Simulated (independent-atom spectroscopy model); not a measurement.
## X-ray reflectivity of ZnSe / SiC

Model calculation of the specular X-ray reflectivity by Parratt recursion with Névot-Croce roughness and Henke factors; no beam divergence or background; θ is the grazing angle of incidence, not 2θ. Photon energy 8047.8 eV; layers from the top.

```tsv
layer	density (g/cm³)	thickness (nm)	roughness of its top (nm)
ZnSe	4.96	2.14	0.5
SiC	3.21	substrate	0.36
```

| θ (°) | log₁₀ R |
| --- | --- |
| 0.1 | -0.01 |
| 0.15 | -0.01 |
| 0.2 | -0.02 |
| 0.25 | -0.05 |
| 0.3 | -0.89 |
| 0.35 | -1.31 |
| 0.4 | -1.61 |
| 0.45 | -1.83 |
| 0.5 | -2.03 |
| 0.55 | -2.19 |
| 0.6 | -2.34 |
| 0.65 | -2.48 |
| 0.7 | -2.60 |
| 0.75 | -2.72 |
| 0.8 | -2.84 |
| 0.85 | -2.95 |
| 0.9 | -3.06 |
| 0.95 | -3.16 |
| 1 | -3.27 |
| 1.05 | -3.37 |
| 1.1 | -3.48 |
| 1.15 | -3.58 |
| 1.2 | -3.69 |
| 1.25 | -3.80 |
| 1.3 | -3.91 |
| 1.35 | -4.02 |
| 1.4 | -4.13 |
| 1.45 | -4.25 |
| 1.5 | -4.37 |
| 1.55 | -4.49 |
| 1.6 | -4.62 |
| 1.65 | -4.75 |
| 1.7 | -4.89 |
| 1.75 | -5.03 |
| 1.8 | -5.17 |
| 1.85 | -5.32 |
| 1.9 | -5.46 |
| 1.95 | -5.61 |
| 2 | -5.75 |
| 2.05 | -5.88 |

The reflectivity stays below one half from 0.3° on. Away from its ends the grid shows no minima deeper than 0.02 in log₁₀ R, and log₁₀ R is -5.9 at 2.05°.
